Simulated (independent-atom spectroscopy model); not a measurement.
Calculated: angle-resolved photoelectron peak ratio of a uniform film on a substrate, with effective attenuation lengths from TPP-2M inelastic mean free paths (nominal band gaps) corrected for elastic scattering by the single-scattering albedo, Dirac-Hartree-Slater cross sections, magic-angle geometry in the dipole approximation. Angles are from the surface normal. Film MoSe₂ (6.39 g/cm³) on SiC (3.21 g/cm³), photon energy 1486.7 eV, peaks Mo 3p3/2 (film) and C 1s (substrate).

Attenuation lengths: 1.70 nm for the film peak in the film, 1.84 nm for the substrate peak in the film and 2.32 nm in the substrate.

Question: The model is R = R∞·[1 − exp(−d/(L_f cos θ))]/exp(−d/(L_s cos θ)), with L_f and L_s the lengths of the film and substrate peaks in the film, and R∞ = 1.392 the ratio of the two bulk signals. How thick is the film?

| emission angle (°) | film/substrate ratio |
| --- | --- |
| 0 | 49.2 |
| 10 | 52.0 |
| 20 | 62.2 |
| 30 | 86.4 |
| 40 | 149 |
| 45 | 221 |

Answer: d = 6.6 nm. At normal emission 1 − exp(−d/L_f) = 0.980 and exp(−d/L_s) = 0.0277, which gives R ≈ 49.2.
